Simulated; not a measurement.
The relaxed structure here is a generated cell of Ti: the first start was made by a random draw of sites in a space group, and the end was not matched to a known phase here, so it may be hypothetical. Known forms of Ti include space group No. 194.

A relaxed structure of Ti. Space group P6/mmm (No. 191), AFLOW prototype A_hP1_191_a (A_f, as in Sn). The numbers are results of r2SCAN (plane waves to 500 eV, PAW, scalar-relativistic), not measurements.

```cif
data_Ti
_chemical_formula_sum 'Ti1'
_space_group_name_H-M_alt 'P 1'
_space_group_IT_number 1
_cell_length_a 2.71838
_cell_length_b 2.71838
_cell_length_c 2.72788
_cell_angle_alpha 90.000
_cell_angle_beta 90.000
_cell_angle_gamma 120.000
loop_
_space_group_symop_operation_xyz
  'x, y, z'
loop_
_atom_site_label
_atom_site_type_symbol
_atom_site_fract_x
_atom_site_fract_y
_atom_site_fract_z
_atom_site_occupancy
Ti1 Ti 0.00000 0.00000 0.50000 1
```

* **Volume per atom**: 17.46 Å³
* **Band gap**: zero (metallic)
* **Density of states at the Fermi level**: about 0.86 states/eV/atom (0.05 eV Fermi–Dirac broadening, 20×20×17 k-mesh)
* **Shortest distances**: Ti–Ti 2.72 Å
* **k-mesh**: 20×20×17

Band energies at high-symmetry points (eV from the Fermi level; labels of this space group; no spin-orbit coupling), from −5 eV up to 2.3 eV:

| point | energies |
|---|---|
| Γ | -1.35 1.28 1.28 |
| M | -2.56 -0.29 0.84 1.94 |
| K | -0.63 -0.63 -0.09 |
| A | -2.45 -0.93 1.68 1.68 |
| L | -2.55 -1.25 2.00 |
| H | -1.01 -1.01 1.13 1.13 |

The run was made without spin polarisation, so magnetic order was not tested.

The run could not lose the symmetry of its start, so the end can be a saddle point.
